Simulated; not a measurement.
GeI:
```xyz
4
Lattice="4.3035 0.0000 0.0000 -2.1517 3.7269 0.0000 0.0000 0.0000 38.0000" Properties=species:S:1:pos:R:3 pbc="T T F"
Ge     0.0000     2.4846    18.6567
Ge     2.1517     1.2423    19.3433
I      0.0000     2.4846    16.0954
I      2.1517     1.2423    21.9046
```
The layer is periodic in x and y and isolated along z.

Relaxed with PBE.

**Question.** All from DFT-PBE with PAW potentials, unless another level is named. Give the electronic character.

**Answer.** a zero-gap semimetal without spin–orbit coupling: the highest filled and lowest empty bands touch at Γ, at the Fermi level.

**Question.** Give the gap with spin–orbit coupling.

**Answer.** about 0.32 eV on the mesh and path.

**Question.** Give the work function.

**Answer.** 5.04 eV, from the Fermi level without spin–orbit coupling.

Space group P-3m1 (capped honeycomb (chair)-type). The layer was typed in or built on a layer type; whether it exists free-standing was not checked. Symmetry was held in the PBE relaxation; whether a distortion lowers the energy is not shown. Scalar-relativistic: spin–orbit coupling is off unless named, which matters more the heavier the elements.

Potentials: the later of the program's two PAW sets.
